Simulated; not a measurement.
**HgP₂Se₄, settings compared**

Input:

```yaml
crystal:
  lattice:
    - [0.0, 5.770735, 0.0]
    - [5.770735, 0.0, 0.0]
    - [2.885367, 2.885367, -5.361277]
  atoms:
    - { symbol: Hg, position: [0.0, 0.0, 0.0] }
    - { symbol: P, position: [0.5, 0.5, 0.0] }
    - { symbol: P, position: [0.75, 0.25, 0.5] }
    - { symbol: Se, position: [0.4049, 0.4092, 0.7252] }
    - { symbol: Se, position: [0.5908, 0.1301, 0.2748] }
    - { symbol: Se, position: [0.8699, 0.8656, 0.7252] }
    - { symbol: Se, position: [0.1344, 0.5951, 0.2748] }
  symmetry: { tolerance: 0.0003 }
kpoints:
  mp_grid: { grid: [4, 4, 4], shift: [0, 0, 0] }
magnetization:
  spin_polarized: false
scf:
  occupations: { method: fermi_dirac }
hamiltonian:
  pseudopotentials: { kind: paw }
  xc: lda
basis:
  ecutwfc: 420
output:
  forces: true
  stress: true
  eigenvalues: true
```

Run with:

```bash
dft run input.yaml --threads 1 --pin off --max-ram 2560MiB --backend cpu --events-out ev --progress --plain --runs-dir out
```

Origin of the cell: a known structure type with other elements, at an estimated volume, so it need not be a known compound.

The smearing width isn't typed, so it takes its default of 0.1 eV.

Output of this run (shortened):

```
SCF iter   1: F=—  HF=-36505.518151 eV  Δρ=6.08e-3  dr2=7.95e-2  defer=1
SCF iter   2: F=—  HF=-36505.502310 eV  Δρ=2.35e-3  dr2=2.08e-2  defer=6
SCF iter   3: F=—  HF=-36505.496538 eV  Δρ=7.25e-4  dr2=2.02e-3  defer=6
SCF iter   4: F=—  HF=-36505.495960 eV  Δρ=1.17e-4  dr2=4.60e-5  defer=6
SCF iter   5: F=—  HF=-36505.495993 eV  Δρ=3.49e-5  dr2=3.79e-6  defer=5
SCF iter   6: F=-36505.495991 eV  HF=-36505.495991 eV  Δρ=6.22e-6  dr2=7.19e-8
SCF 1 converged in 6 iterations: F = -36505.495991 eV  dr2 = 7.19e-8
SCF converged after 6 iterations
Free energy (F): -36505.495991 eV
Harris-Foulkes:  -36505.495991 eV  (|F-HF|=2.67e-8)
Internal energy: -36505.410231 eV  (E = F + TS)
E sigma→0 (E₀):  -36505.453111 eV
Entropy (-TS):   -0.085760 eV (-12.251 meV/atom)
Fermi energy:    7.932771 eV
--- Per-component energies (eV) ---
  E_band       = -2136.153084
  E_kinetic    = 1217.762975
  E_local      = -14155.203149  (includes V_loc(G=0)·N_el)
  E_nonlocal   = -2201.152371
  E_hartree    = 6694.275908
  E_xc         = -752.806283
  E_vxc        = -773.892573  (∫ρ·V_xc dr)
  E_paw        = -18044.102560  (= ΣΔE_a)
  E_vpaw       = 387.778452  (= ΣTr[D̂ρ^β])
  E_aug_tail   = -0.001543  (compensation charges beyond the density's cutoff)
  E_ewald      = -9273.863454
  E_core_change = 9.680245  (= ΣΔE_core)
  E_smearing   = -0.085760  (= −TS)
  Σ components = -36505.495991   (vs F -36505.495991, Δ=0.00e0)
--- Forces (eV/Å), atoms counted from 1 ---
  atom   1  Hg     0.000000     0.000000    -0.000000
  atom   2  P     -0.000000    -0.000000     0.000000
  atom   3  P     -0.000000    -0.000000     0.000000
  atom   4  Se     0.137679    -0.362678     0.272463
  atom   5  Se    -0.362678    -0.137679    -0.272463
  atom   6  Se    -0.137679     0.362678     0.272463
  atom   7  Se     0.362678     0.137679    -0.272463
  max |Σ_I F_I| component: 2.78e-16 eV/Å
--- Stress (GPa, compression-positive) ---
        1.861865       0.000000       0.000000
       -0.000000       1.861865       0.000000
        0.000000       0.000000       3.729312
  P = ⅓ Tr σ = 2.4843 GPa (24.843 kbar)
```

The same input was run again with these changes:

1. `scf.occupations.method` fermi_dirac → tetrahedron_uncorrected
2. `magnetization` { spin_polarized: false } → { spin_polarized: true } (starts: random); typed moments: Hg1 -2, P2 -4, P3 -4, Se4 4, Se5 2, Se6 2, Se7 -4
3. `scf.initial_density.chi_scale` default → 0.1; `hamiltonian.xc` lda → pbesol; `scf.occupations.width` default → 0.01
4. `scf.n_extra_bands` default → 0; `scf.occupations` { method: fermi_dirac } → { method: fermi_dirac, width: 0.3 }; `scf.max_iter` default → 75

```tsv
run	end	SCF iterations	P (GPa)	max force component (eV/Å)	moment (μB)	ΔE(σ→0) (meV/atom)
base	converged	6	2.48	0.363	–	0
1	converged	9	2.60	0.433	–	1.23
2	converged	16	2.48	0.363	0.00	0.00
3	converged	9	4.09	0.394	–	–
4	input refused	0	–	–	–	–
```

Energies are compared only where functional, datasets, charge and starting cell are the same.

Caveats of the base run: no spin-orbit coupling, though heavy elements are present; the k mesh is coarse if the cell is a metal.

Run 2: a starting moment was lost.

Time of the base run: 11 s on 1 thread of Arm Neoverse V1, on a shared host, peak memory 0.41 GiB, from the program's own first density.
